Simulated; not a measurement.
CsCl (rock salt), relaxed and computed with several functionals (plane waves, PAW). Much of their spread follows the volume that each gives.

| functional | V (Å³/atom) | B₀ by P(V) fit (GPa) |
|---|---|---|
| r²SCAN | 43.00 | ? |
| PBE | 44.30 | 12.2 |
| LDA | 38.22 | 19.4 |
| PBEsol | 41.03 | 14.7 |

Q: Fit a straight line to ln B₀ against ln V and predict the withheld value.

A: Least squares on the 3 shown rows: ln B₀ = -3.13 × ln V + (14.350), with a scatter of 3 %. For r²SCAN this gives 13.2. The run itself gave 14.3, outside the scatter: the line misses something about this case.

Not the usual ambient phase: CsCl, rock salt. All cells were relaxed under the symmetry of their starts (and spin orders); stability against distortions was not tested throughout. Spin–orbit coupling is left out wherever it is not named.

Potentials: the later of the program's two PAW sets.

The program is a plane-wave DFT code.
